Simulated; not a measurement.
Consider the following.

MoS₂:
Space group P6₃/mmc (No. 194); a = b = 3.177 Å, c = 12.581 Å, α = β = 90.00°, γ = 120.00°

```tsv
atom	site	symmetry	x	y	z
Mo	2b	-6m2	0.0000	0.0000	0.2500
S	4f	3m.	0.3333	0.6667	0.1267
```

This is the r²SCAN+D4-relaxed structure.

Task: All from the unnamed program at the r²SCAN+D4 level (PAW), unless another level is named. What is the static dielectric constant ε0 (ions relaxed, cell fixed)?

Result: 14.7 (xx = yy), 5.50 (zz).

Task: Predict the Born charges (a third of the trace).

Result: Mo -0.70, S +0.35 e.

Task: Give the electronic dielectric constant ε∞ (DFPT).

Result: 14.6 (xx = yy), 5.48 (zz).

Space group P6_3/mmc. The workflow started from a Materials Project entry (that database holds measured and hypothetical structures alike). Its sites differ from those of the usual phase in this space group: another stacking or structure type. The cell was relaxed with r²SCAN+D4 under the symmetry of its start; phonons on a q-mesh show no instability. The run is not spin-polarised. Spin–orbit coupling is left out wherever it is not named.

Potentials: the earlier of the program's two PAW sets. The files were generated under PBE; for other functionals the program regenerates the frozen cores, and for LDA and PBEsol the local potential too.
